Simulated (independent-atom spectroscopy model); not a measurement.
Line intensities are computed for a thin foil, without absorption or detector efficiency. Only a fixed set of main lines is modelled (Kα, Kβ; from Sc Lℓ, Lη, Lα, Lβ1-4,6,15, Lγ1-3; from Gd Mα and Mβ, which are rough), and Siegbahn partners within 80 eV are merged at their weighted mean. Lines under 0.5 % are left out. Conditions: 200 keV beam, spectrum up to 20 keV.

Problem. Which composition gives this spectrum?

| energy (keV) | relative intensity |
| --- | --- |
| 1.120 | 4.3 |
| 1.155 | 1.6 |
| 1.282 | 92.6 |
| 1.317 | 39.1 |
| 1.384 | 5.5 |
| 2.377 | 3.7 |
| 2.519 | 1.1 |
| 2.696 | 100.0 |
| 2.834 | 36.3 |
| 2.906 | 8.5 |
| 2.923 | 0.69 |
| 3.001 | 6.7 |
| 3.144 | 2.5 |
| 3.364 | 1.5 |
| 5.177 | 1.8 |
| 5.817 | 0.54 |
| 5.843 | 45.0 |
| 6.438 | 3.0 |
| 6.457 | 20.0 |
| 6.571 | 4.3 |
| 6.844 | 7.5 |
| 7.484 | 3.4 |
| 7.784 | 1.8 |
| 10.532 | 75.8 |
| 11.724 | 11.1 |

In this model the signal per atom, relative to the largest, is 0.926 for the peak at 1.282, 1.00 for the peak at 2.696, 0.899 for the peak at 5.843.

A. Eu₂As₄Rh
B. Eu₂As₂Rh₃
C. Eu₂As₂Rh
D. EuAs₂Rh₂

Solution. D. Assignments: 1.120 As Lℓ, 1.155 As Lη, 1.282 As Lα1,2, 1.317 As Lβ1, 1.384 As Lβ3,4, 2.377 Rh Lℓ, 2.519 Rh Lη, 2.696 Rh Lα1,2, 2.834 Rh Lβ1, 2.906 Rh Lβ3,4, 2.923 Rh Lβ6, 3.001 Rh Lβ2,15, 3.144 Rh Lγ1, 3.364 Rh Lγ2,3, 5.177 Eu Lℓ, 5.817 Eu Lη, 5.843 Eu Lα1,2, 6.438 Eu Lβ4, 6.457 Eu Lβ1, 6.571 Eu Lβ3, 6.844 Eu Lβ2,15, 7.484 Eu Lγ1, 7.784 Eu Lγ2,3, 10.532 As Kα1,2, 11.724 As Kβ1,3. Intensity over signal per atom gives As 92.6/0.926 ≈ 100, Rh 100.0/1.00 ≈ 100, Eu 45.0/0.899 ≈ 50, in the ratio 2 : 2 : 1.
